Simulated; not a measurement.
Nb₃Sn:
```yaml
crystal:
  lattice:
    - [5.30460, 0.00000, 0.00000]
    - [0.00000, 5.30460, 0.00000]
    - [0.00000, 0.00000, 5.30460]
  atoms:
    - { symbol: Nb, position: [0.25000, 0.00000, 0.50000] }
    - { symbol: Nb, position: [0.75000, 0.00000, 0.50000] }
    - { symbol: Nb, position: [0.50000, 0.75000, 0.00000] }
    - { symbol: Nb, position: [0.50000, 0.25000, 0.00000] }
    - { symbol: Nb, position: [0.00000, 0.50000, 0.75000] }
    - { symbol: Nb, position: [0.00000, 0.50000, 0.25000] }
    - { symbol: Sn, position: [0.00000, 0.00000, 0.00000] }
    - { symbol: Sn, position: [0.50000, 0.50000, 0.50000] }
```

Relaxed with r²SCAN. Special points in fractions of this cell's reciprocal vectors: Γ (0.000, 0.000, 0.000); X (0.000, 0.500, 0.000); M (0.500, 0.500, 0.000); R (0.500, 0.500, 0.500).

**Question.** List the band energies nearest the Fermi level at these points for r²SCAN with spin–orbit coupling (plane waves, PAW).

**Answer.** In eV from the Fermi level; about four levels below and three above (degenerate sets whole), none deeper than 8.9 eV; points with the same levels are listed once.

```
k                                            below                          above
-  -----------------------------------------------  -----------------------------
Γ                          -0.06 -0.06 -0.06 -0.06  2.54 2.54 2.60 2.60 2.60 2.60
X                          -0.42 -0.42 -0.42 -0.42            1.59 1.59 1.59 1.59
M                          -1.67 -1.67 -0.95 -0.95  0.10 0.10 0.10 0.10 0.10 0.10
R  -1.43 -1.43 -1.43 -1.43 -1.43 -1.43 -1.43 -1.43            0.04 0.04 0.04 0.04
```

Space group Pm-3n (A15 (Cr3Si type)). Symmetry was held in the r²SCAN relaxation. No spin polarisation was allowed.

Potentials: the earlier of the program's two PAW sets.
